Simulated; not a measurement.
**KC: settings compared**

Run with:

```bash
dft run input.yaml --threads 1 --pin off --max-ram 2560MiB --backend cpu --events-out ev --progress --plain --runs-dir out
```

input.yaml:

```yaml
crystal:
  lattice:
    - [0.0, 2.767425, 2.767425]
    - [2.767425, 0.0, 2.767425]
    - [2.767425, 2.767425, 0.0]
  atoms:
    - { symbol: K, position: [0.0, 0.0, 0.0] }
    - { symbol: C, position: [0.25, 0.25, 0.25] }
  symmetry: { tolerance: 0.0003 }
kpoints:
  mp_grid: { grid: [6, 6, 6], shift: [0, 0, 0] }
magnetization:
  spin_polarized: false
scf:
  occupations: { method: fermi_dirac }
hamiltonian:
  pseudopotentials: { kind: paw }
  xc: pbe
basis:
  ecutwfc: 420
output:
  forces: true
  stress: true
  eigenvalues: true
```

Origin of the cell: a known structure type with other elements, at an estimated volume, so it need not be a known compound.

The smearing width isn't typed, so it takes its default of 0.1 eV.

Output of this run (shortened):

```
SCF iter   1: F=—  HF=-1781.782038 eV  Δρ=3.43e-3  dr2=5.20e-3
SCF iter   2: F=—  HF=-1781.780921 eV  Δρ=2.00e-3  dr2=2.52e-3
SCF iter   3: F=—  HF=-1781.780411 eV  Δρ=1.39e-3  dr2=1.14e-3
SCF iter   4: F=—  HF=-1781.780235 eV  Δρ=4.61e-4  dr2=1.19e-4
SCF iter   5: F=—  HF=-1781.780242 eV  Δρ=5.68e-5  dr2=1.76e-6
SCF iter   6: F=—  HF=-1781.780236 eV  Δρ=1.18e-5  dr2=1.09e-7
SCF iter   7: F=-1781.780237 eV  HF=-1781.780237 eV  Δρ=2.01e-6  dr2=2.03e-9
SCF 1 converged in 7 iterations: F = -1781.780237 eV  dr2 = 2.03e-9
SCF converged after 7 iterations
Free energy (F): -1781.780237 eV
Harris-Foulkes:  -1781.780237 eV  (|F-HF|=3.80e-9)
Internal energy: -1781.624959 eV  (E = F + TS)
E sigma→0 (E₀):  -1781.702598 eV
Entropy (-TS):   -0.155277 eV (-77.639 meV/atom)
Fermi energy:    4.166624 eV
--- Per-component energies (eV) ---
  E_band       = -96.968109
  E_kinetic    = 337.942886
  E_local      = -673.601991  (includes V_loc(G=0)·N_el)
  E_nonlocal   = 43.042381
  E_hartree    = 225.703440
  E_xc         = -181.033547
  E_vxc        = -221.475654  (∫ρ·V_xc dr)
  E_paw        = -880.055677  (= ΣΔE_a)
  E_vpaw       = -34.281985  (= ΣTr[D̂ρ^β])
  E_aug_tail   = -0.000001  (compensation charges beyond the density's cutoff)
  E_ewald      = -653.622449
  E_smearing   = -0.155277  (= −TS)
  Σ components = -1781.780237   (vs F -1781.780237, Δ=0.00e0)
--- Forces (eV/Å), atoms counted from 1 ---
  atom   1  K      0.000000    -0.000000    -0.000000
  atom   2  C     -0.000000     0.000000     0.000000
  max |Σ_I F_I| component: 2.31e-17 eV/Å
--- Stress (GPa, compression-positive) ---
       15.621035      -0.000000       0.000000
        0.000000      15.621035      -0.000000
        0.000000      -0.000000      15.621035
  P = ⅓ Tr σ = 15.6210 GPa (156.210 kbar)
```

The same input was run again with these changes:

1. `basis.ecutwfc` 420 → "250 eV"; `scf.n_extra_bands` default → 8
2. `accuracy` default → high
3. `scf.eigensolver.kind` default → davidson; `basis.precision` default → f64
4. `hamiltonian.dispersion` default → d3bjatm; `kpoints.mp_grid.grid` [6, 6, 6] → [5, 5, 5]

| run | end | SCF iterations | P (GPa) | max force component (eV/Å) | gap on mesh (eV) | moment (μB) | ΔE(σ→0) (meV/atom) |
| --- | --- | --- | --- | --- | --- | --- | --- |
| base | converged | 7 | 15.62 | 0.000 | – | – | 0 |
| 1 | converged | 7 | 15.90 | 0.000 | – | – | 260.37 |
| 2 | converged | 9 | 15.62 | 0.000 | – | – | 0.00 |
| 3 | converged | 6 | 15.62 | 0.000 | – | – | 0.00 |
| 4 | converged | 7 | 14.45 | 0.000 | – | – | – |

Energies are compared only where functional, datasets, charge and starting cell are the same.

Not properties of the system: run 1 (too coarse or loose: `basis.ecutwfc` = "250 eV"), run 4 (too coarse or loose: `kpoints.mp_grid.grid` = [5, 5, 5]).

Caveats of the base run: no moments, though an odd count or open d shells may carry them; the k mesh is coarse if the cell is a metal.

Run 1: the cutoff lies below the datasets' advice.

The base run took 1 s on 1 thread of Arm Neoverse V2 (shared host), peak memory 0.26 GiB, from the program's own first density.
